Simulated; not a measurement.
**CmP3 (AuCu3-type structure)**

Level of theory: DFT, PBE+U (U_eff = 4 eV on Cm 5f), scalar-relativistic, collinear spin; plane waves to 420 eV with PAW datasets, Γ-centred 8×8×8 mesh, 0.05 eV Gaussian smearing; PAW files: the program's generated set soft_2.

```
Cm P
1.0
     4.18891    0.00000    0.00000
     0.00000    4.18891    0.00000
     0.00000    0.00000    4.18891
Cm P
1 3
Direct
  0.00000 0.00000 0.00000
  0.00000 0.50000 0.50000
  0.50000 0.50000 0.00000
  0.50000 0.00000 0.50000
```

The start was a prototype's sites filled with these elements, not a measured cell.

Magnetic state: ferromagnetic, site spin moments Cm 6.72; P -0.08 μB.

Path: Γ–X–M–Γ–R–X | R–M, with Γ = (0.000, 0.000, 0.000), X = (0.000, 0.500, 0.000), M = (0.500, 0.500, 0.000), R = (0.500, 0.500, 0.500) in reciprocal vectors of the calculation's cell.

Levels between -3 and 5 eV from the Fermi level at the path's named points:
```tsv
point	spin	below E_F (eV)	above E_F (eV)
Γ	up		0.54 0.54 0.54 1.24 1.39 1.39 1.39 1.47 1.47 3.23 3.23 3.23
Γ	down	-0.68 -0.68 -0.68	1.55 2.04 2.04 2.11 2.11 2.11 2.96 2.98 2.98 2.98 3.46 3.46 3.46 3.75 3.75 3.75
X	up	-1.78 -1.10 -1.10 -0.65	1.40 1.40 2.03 3.50
X	down	-1.72 -1.72 -1.69 -0.88	1.45 1.45 2.71 2.79 2.86 2.86 2.94 3.02 3.35 3.35 4.44
M	up	-2.73 -1.52 -0.57 -0.57	1.68 2.59 3.15 4.30
M	down	-2.97 -2.97 -2.79 -1.95 -1.09 -1.09	1.98 2.73 2.73 2.75 3.03 3.09 3.21 3.26 3.26 3.48
R	up		0.96 3.42 3.42 3.42 3.51 3.51 4.00 4.00 4.57 4.57 4.57
R	down		1.54 1.74 1.74 1.74 2.90 2.90 2.90 3.12 3.45 3.45 4.41 4.41 4.41
```

**Question.** By these bands, is it a metal or an insulator, and if it has a gap, where are the band edges on this path?

**Answer.** A metal: bands cross the Fermi level.

For elements this heavy, spin–orbit coupling would shift levels and gaps; it isn't included here. The run wasn't fully tested for a lower electronic state. Site moments are of spin, integrated over atomic spheres.

Cost: the run behind this (4 atoms in its input, 2 SCF iterations) took 38 s (wall time) on 2 threads (processor not recorded). The program was a development build.
